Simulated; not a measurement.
HfGeSe in space group P4/nmm (No. 129; Se on 2c, Ge on 2a, Hf on 2c), r²SCAN in a plane-wave PAW code, all energies at zero smearing, with the estimated change up to a 700 eV cutoff added, with one set of potentials and settings (totals compare only within such a set). Cell of 6 atoms (2 Se, 2 Ge, 2 Hf): -51034.469 eV.

| element | reference phase | E (eV/atom) |
|---|---|---|
| Se | P3_121, 3 atoms in the cell | -5478.1269 |
| Ge | Fd-3m, 2 atoms in the cell | -4302.9041 |
| Hf | P6_3/mmc, 2 atoms in the cell | -15733.0631 |

Formation energy per atom, worked out: (-51034.469 − 2×(-5478.1269) − 2×(-4302.9041) − 2×(-15733.0631))/6 = -1.047 eV/atom (-101 kJ per mol of atoms), at 0 K, without zero-point energy or fitted corrections.

The workflow started from an entry of the Crystallography Open Database (COD). Its standing as an ambient phase is unchecked. The cell keeps a stress of up to 0.3 GPa. Symmetry was held in the r²SCAN relaxation; whether a distortion lowers the energy is not shown. The run is not spin-polarised. The references are the lowest solids computed at this level, not always the standard phases. Spin–orbit coupling is left out wherever it is not named.

Potentials: the later of the program's two PAW sets.
